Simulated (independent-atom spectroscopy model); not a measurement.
**KMg₃AlGe₃O₁₀F₂: electron backscattering and penetration**

Material: KMg₃AlGe₃O₁₀F₂, density 3.383 g/cm³ (from a DFT-relaxed cell). Monte Carlo simulation with 6000 electron tracks, free-atom Dirac elastic cross sections and the Joy-Luo stopping power; no straggling, secondaries or channelling.

Beam tilt 70° from the normal.

```tsv
beam (keV)	backscatter coefficient	mean exit energy / beam energy	depth holding 99 % of tracks (nm)	median deposition depth (nm)	radius holding 90 % of exits (nm)
7	0.50	0.77	380	91	270
10	0.51	0.78	700	170	490
15	0.52	0.78	1400	330	960
```

Run: 0.63 s of CPU time on 1 thread of Intel(R) Xeon(R) Processor @ 2.60GHz (shared host), peak memory 0.87 GiB.
